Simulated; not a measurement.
An input:

Input:
```yaml
crystal:
  lattice:
    - [2.160299938, 1.2472497507, 4.5981640264]
    - [-2.160299938, 1.2472497507, 4.5981640264]
    - [0.0, -2.4944995015, 4.5981640264]
  atoms:
    - { symbol: Li, position: [0.5959659701, 0.5959659701, 0.5959659701] }
    - { symbol: Li, position: [0.4040340299, 0.4040340299, 0.4040340299] }
    - { symbol: Li, position: [0.0, 0.0, 0.0] }
    - { symbol: Ga, position: [0.1989647121, 0.1989647121, 0.1989647121] }
    - { symbol: Ga, position: [0.8010352879, 0.8010352879, 0.8010352879] }
kpoints:
  mp_grid: { grid: [11, 11, 11] }
hamiltonian:
  xc: r2scan
  pseudopotentials: { kind: paw }
scf:
  occupations: { method: gaussian, width: 0.1 }
relax:
  f_tol: 0.01
  max_steps: 60
  cell: { stress_tol: 0.015 }
output: { eigenvalues: true }
```

How many symmetry operations and irreducible k-points will the run report?

12 operations, 146 of 1331 k-points.

With a cutoff of 500 eV, how many plane waves at Γ?

1895.

It took roughly 60 core-seconds on shared server cores.

Space group R-3m. The first step of the workflow began from a Materials Project structure, measured or hypothetical; the Crystallography Open Database files this formula in space group No. 166, but the cells were not matched. Its standing as an ambient phase is unchecked. The cell was relaxed with r²SCAN under the symmetry of its start; its stability against distortions is not shown here.

Potentials: the later of the program's two PAW sets.

The program is a plane-wave DFT code.
